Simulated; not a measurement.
Rigid (010) slab of P, space group Cmce (No. 64):

```
CELL_PARAMETERS angstrom
3.32252 0.00000 0.00000
0.00000 4.16686 0.00000
0.00000 0.00000 24.26412
ATOMIC_POSITIONS crystal
P 0.50000 0.92810 0.35031
P 0.00000 0.57190 0.35031
P 0.50000 0.07190 0.43968
P 0.00000 0.42810 0.43968
P 0.00000 0.92782 0.55997
P 0.50000 0.57218 0.55997
P 0.00000 0.07324 0.64913
P 0.50000 0.42676 0.64913
```

The calculation used DFT PBE+D3(BJ), scalar-relativistic, plane waves, PAW. Cutoff 420 eV; k points 9×7×1 on the computed 9-atom cell (Γ-centred); Gaussian smearing, width 0.10 eV; no spin polarisation. The cell repeats along c with a dipole correction in the vacuum.

An adatom of Zn is held over the places (i/4, j/4) of the 1×1 surface cell, counted from the highest atom (P), and only its height relaxes; one adatom per 13.8 Å².

**Question.** What is the energy landscape, counted from the lowest point of this grid?

**Answer.** Energies in eV:

```
i j=0   j=1   j=2   j=3
0  0.05  0.03  0.09  0.00
1  0.03  0.04  0.01  0.11
2  0.01  0.05  0.03  0.08
3  0.03  0.04  0.01  0.11
```

Heights over the highest slab atom in Å:

```csv
i,j=0,j=1,j=2,j=3
0,2.98,2.92,2.39,2.80
1,2.92,2.95,2.83,2.44
2,2.84,2.98,2.90,2.31
3,2.92,2.95,2.83,2.44
```

 An atom lies near a switch of its D3 coefficient C6 between reference coordination numbers, so the dispersion energy changes steeply there and can make or shift the minimum.

Wall times, where recorded: PBE+D3(BJ) cell relaxation (4 atoms), 1.7 min; PBE+D3(BJ) relaxation (13 runs, 8 to 9 atoms), 65 s to 3.1 min each. They ran on one thread of various AMD EPYC, Arm Neoverse and Intel Xeon processors. Each time covers all that its run computed. The hosts were shared with other jobs. The program was a development build.
